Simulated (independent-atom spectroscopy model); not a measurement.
Simulated: specular X-ray reflectivity by Parratt recursion with Névot-Croce roughness and Henke factors; no beam divergence or background; θ is the grazing angle of incidence, not 2θ. Photon energy 6930.3 eV (λ = 1.7890 Å).

Question: A film of Ni lies on GaAs (density 5.32 g/cm³, roughness 0.13 nm). What thickness, density and surface roughness give this curve?

```csv
θ (°),log₁₀ R
0.1,-0.01
0.15,-0.01
0.2,-0.01
0.25,-0.02
0.3,-0.02
0.35,-0.03
0.4,-0.12
0.45,-0.28
0.5,-0.60
0.55,-1.13
0.6,-1.80
0.65,-1.90
0.7,-1.73
0.75,-1.72
0.8,-1.84
0.85,-2.08
0.9,-2.44
0.95,-2.82
1,-2.87
1.05,-2.68
1.1,-2.58
1.15,-2.59
1.2,-2.70
1.25,-2.91
1.3,-3.23
1.35,-3.56
1.4,-3.55
1.45,-3.34
1.5,-3.21
1.55,-3.19
1.6,-3.26
1.65,-3.44
1.7,-3.72
1.75,-4.07
1.8,-4.15
1.85,-3.93
1.9,-3.75
1.95,-3.68
2,-3.71
2.05,-3.83
2.1,-4.07
2.15,-4.42
2.2,-4.68
2.25,-4.50
2.3,-4.25
2.35,-4.12
2.4,-4.10
2.45,-4.18
2.5,-4.36
2.55,-4.68
2.6,-5.07
2.65,-5.08
2.7,-4.77
2.75,-4.56
2.8,-4.47
2.85,-4.49
2.9,-4.62
2.95,-4.88
3,-5.29
3.05,-5.64
```

Answer: The curve was made with thickness 11.9 nm, density 7.7 g/cm³ and roughness 0.28 nm. In a fit the fringe spacing fixes the thickness, the fringe contrast, and the critical angle where the film's is the higher one, the density, and the decay at high angle the roughness. Three successive clear minima on this grid, from 1.8° to 2.65°, give λ/(2Δsin θ) ≈ 12 nm without a refraction correction.
